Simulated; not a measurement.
Ga₃Mo (I4/mmm) was relaxed and computed twice (plane waves, PAW), once with PBE and once with PBEsol.

```tsv
	run 1	run 2
cell	a = 3.7442 Å, b = 3.7442 Å, c = 8.4418 Å, α = 90.00°, β = 90.00°, γ = 90.00°	a = 3.797 Å, b = 3.797 Å, c = 8.557 Å, α = 90.00°, β = 90.00°, γ = 90.00°
ΔH_f (eV/atom)	-0.10	-0.04
B₀ by P(V) fit (GPa)	147	130
```

Question: Which run used which functional?

Answer: Run 1 is PBEsol, run 2 is PBE.

Constructed cells (a structure type filled with these elements, in neither database checked): Ga3Mo, I4/mmm (Ga on 2b, Ga on 4d, Mo on 2a). All cells were relaxed under the symmetry of their starts (and spin orders); stability against distortions was not tested throughout. Named crystals with no word on spin ran without spin polarisation. Scalar-relativistic: spin–orbit coupling is off unless named, which matters more the heavier the elements.

Potentials: the earlier of the program's two PAW sets. The files were generated under PBE; for other functionals the program regenerates the frozen cores, and for LDA and PBEsol the local potential too.

The program is a plane-wave DFT code.

Formation energies count from the lowest solids of the elements computed at the same level, not from gases.
